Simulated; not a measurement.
## Property card for MgAl2C2

MgAl2C2:
```yaml
crystal:
  lattice:
    - [3.39095, 0.00000, 0.00000]
    - [-1.69547, 2.93665, 0.00000]
    - [0.00000, 0.00000, 5.82465]
  atoms:
    - { symbol: Mg, position: [0.00000, 0.00000, 0.00000] }
    - { symbol: Al, position: [0.66667, 0.33333, 0.35003] }
    - { symbol: Al, position: [0.33333, 0.66667, 0.64997] }
    - { symbol: C, position: [0.33333, 0.66667, 0.27011] }
    - { symbol: C, position: [0.66667, 0.33333, 0.72989] }
```

Space group P-3m1 (No. 164); conventional cell a = b = 3.3909 Å, c = 5.8247 Å, α = β = 90.00°, γ = 120.00°.

Method: DFT-PBE with PAW potentials. Structure relaxed to zero pressure with the same functional. Other levels are named where they apply.

**Cell and energy**

```yaml
volume_per_atom: 11.60 Å³
density: 2.93 g/cm³
Formation energy from the elements (no fitted shifts): -0.059 eV/atom
```

**Electronic structure**

```yaml
band_gap: 1.71 eV (indirect)
valence_band_maximum: on the K–Γ line, 76 % of the way from K
conduction_band_minimum: off the standard path, at k = (0.000, -0.469, 0.336)
smallest_direct_gap_on_the_standard_path: 2.93 eV
electron_effective_mass: 0.26, 0.36, 0.53 mₑ (principal values)
Weight of the conduction-edge state by species (Voronoi cells): Al 54 %, C 30 %, Mg 16 %
hole_effective_mass: 0.27, 1.0, 5.7 mₑ (principal values)
Weight of the valence-edge state by species (Voronoi cells): C 81 %, Al 12 %, Mg 7 %
```

**Mechanics**

```yaml
Bulk modulus (Birch–Murnaghan fit): 129 GPa
Pressure derivative B′: 4.0
```

The first step of the workflow began from a Materials Project structure, measured or hypothetical; the Crystallography Open Database copy checked does not list it. Its standing as an ambient phase is unchecked. The PBE relaxation kept the symmetry of its start; its stability against distortions is not shown here. The references are the lowest solids computed at this level, not always the standard phases.

Potentials: the later of the program's two PAW sets.
